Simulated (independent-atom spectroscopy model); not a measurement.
# BaLu₂Se₄: ion backscattering

Material: BaLu₂Se₄, density 6.844 g/cm³ (from a DFT-relaxed cell). Simulated ion backscattering from a thin film (Rutherford cross sections with L'Ecuyer screening, mean atomic weights, no energy loss or resonances); ideal resolution, and atoms about as light as the ion give no peak.

Input settings:

```yaml
task: "rbs"
elements: ["Ba", "Lu", "Se"]
counts: [1, 2, 4]
density: 6.844   # g/cm^3
ion: "He"
ion_energy: 2.3   # MeV
scattering_angle: 170   # deg
```

Conditions: 2.3 MeV ⁴He ions, scattering angle 170°.

| energy (keV) | assignment | relative intensity | kinematic factor | cross section (b/sr) |
| --- | --- | --- | --- | --- |
| 1880 | Se | 46.0 | 0.8176 | 1.14 |
| 2049 | Ba | 31.2 | 0.8907 | 3.09 |
| 2100 | Lu | 100.0 | 0.9132 | 4.95 |

Problem. How do the shares of the listed intensity compare with the atomic fractions?

Solution. Lu: 56.4 % of the intensity, 28.6 % of the atoms; Se: 26.0 % of the intensity, 57.1 % of the atoms; Ba: 17.6 % of the intensity, 14.3 % of the atoms. The Rutherford cross section grows roughly as Z².
